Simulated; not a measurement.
InPt₃ (Cu3Au type, space group No. 221) under volume change, plane-wave PAW PBE, scaled uniformly.

| V (Å³/atom) | E − E(relaxed) (meV/atom) | P (GPa) |
|---|---|---|
| 15.102 | ___ | ___ |
| 15.600 | 41.8 | 14.36 |
| 16.098 | 9.8 | 6.49 |
| 16.595 | 0.0 | 0.00 |
| 17.093 | ___ | ___ |
| 17.591 | 32.2 | -9.72 |
| 18.089 | 68.1 | -13.32 |

**Question.** Complete the blanks.

**Answer.** 
- 15.102, E − E(relaxed) (meV/atom): 100.7
- 15.102, P (GPa): 23.88
- 17.093, E − E(relaxed) (meV/atom): 8.6
- 17.093, P (GPa): -5.33

**Question.** What does a third-order Birch–Murnaghan fit give for V₀, B₀ and B′?

**Answer.** V₀ = 16.60 Å³/atom, B₀ = 196 GPa, B′ = 5.5.

Space group Pm-3m (Cu3Au type). The workflow started from an entry of the Crystallography Open Database (COD). Its standing as an ambient phase is unchecked. The PBE relaxation kept the symmetry of its start; its stability against distortions is not shown here. No spin polarisation was allowed. Spin–orbit coupling is left out wherever it is not named.

Potentials: the later of the program's two PAW sets.
